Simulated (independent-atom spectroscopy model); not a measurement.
Line intensities are computed for a thin foil, without absorption or detector efficiency. Only a fixed set of main lines is modelled (Kα, Kβ; from Sc Lℓ, Lη, Lα, Lβ1-4,6,15, Lγ1-3; from Gd Mα and Mβ, which are rough), and Siegbahn partners within 80 eV are merged at their weighted mean. Lines under 0.5 % are left out. Conditions: 60 keV beam, spectrum up to 10 keV.

Question: Every element of the compound shows at least one peak. Which elements are present, and in what ratio?

```csv
energy (keV),relative intensity
1.522,91.8
1.570,23.7
2.307,100.0
2.464,6.2
4.121,0.57
4.649,14.7
5.042,6.4
5.062,0.97
5.143,1.5
5.384,2.4
5.792,1.1
6.069,0.58
6.545,1.9
7.411,42.0
8.313,3.3
8.402,17.0
8.537,4.4
8.757,7.1
9.780,3.0
```

In this model the signal per atom, relative to the largest, is 1.00 for the peak at 1.522, 0.545 for the peak at 2.307, 0.480 for the peak at 4.649.

Answer: LaYb₃S₆. Assignments: 1.522 Yb Mα1,2, 1.570 Yb Mβ, 2.307 S Kα1,2, 2.464 S Kβ1,3, 4.121 La Lℓ, 4.649 La Lα1,2, 5.042 La Lβ1, 5.062 La Lβ4, 5.143 La Lβ3, 5.384 La Lβ2,15, 5.792 La Lγ1, 6.069 La Lγ2,3, 6.545 Yb Lℓ, 7.411 Yb Lα1,2, 8.313 Yb Lβ4, 8.402 Yb Lβ1, 8.537 Yb Lβ3, 8.757 Yb Lβ2,15, 9.780 Yb Lγ1. Intensity over signal per atom gives Yb 91.8/1.00 ≈ 92, S 100.0/0.545 ≈ 180, La 14.7/0.480 ≈ 31, in the ratio 3 : 6 : 1.
